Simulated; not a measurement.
The relaxed structure here is a generated cell of TiC: the first start was made by placing the elements on the sites of a structure type, and the end was not matched to a known phase here, so it may be hypothetical. Known forms of TiC include space group No. 225.

A relaxed structure of TiC. Space group P6₃/mmc (No. 194), NiAs type. All values below come from r2SCAN (plane waves to 500 eV, PAW, scalar-relativistic).

```cif
data_C2Ti2
_chemical_formula_sum 'Ti2 C2'
_space_group_name_H-M_alt 'P63/mmc'
_space_group_IT_number 194
_space_group_name_Hall '-P 6c 2c'
_cell_length_a 3.14539
_cell_length_b 3.14539
_cell_length_c 4.72433
_cell_angle_alpha 90.000
_cell_angle_beta 90.000
_cell_angle_gamma 120.000
loop_
_atom_site_label
_atom_site_type_symbol
_atom_site_symmetry_multiplicity
_atom_site_Wyckoff_symbol
_atom_site_fract_x
_atom_site_fract_y
_atom_site_fract_z
_atom_site_occupancy
Ti1 Ti 2 c 0.33333 0.66667 0.25000 1
C1 C 2 a 0.00000 0.00000 0.00000 1
```

* **Volume per atom**: 10.12 Å³
* **Band gap**: zero (metallic)
* **Density of states at the Fermi level**: about 0.14 states/eV/atom (0.05 eV Fermi–Dirac broadening, 17×17×10 k-mesh)
* **Shortest distances**: C–Ti 2.17 Å; C–C 2.36 Å; Ti–Ti 2.98 Å
* **k-mesh**: 17×17×10

No spin polarisation in the result.

It was reached from a disturbed copy of a Pm-3m (No. 221) cell (CsCl type), against which it lies -1.11 eV/atom.
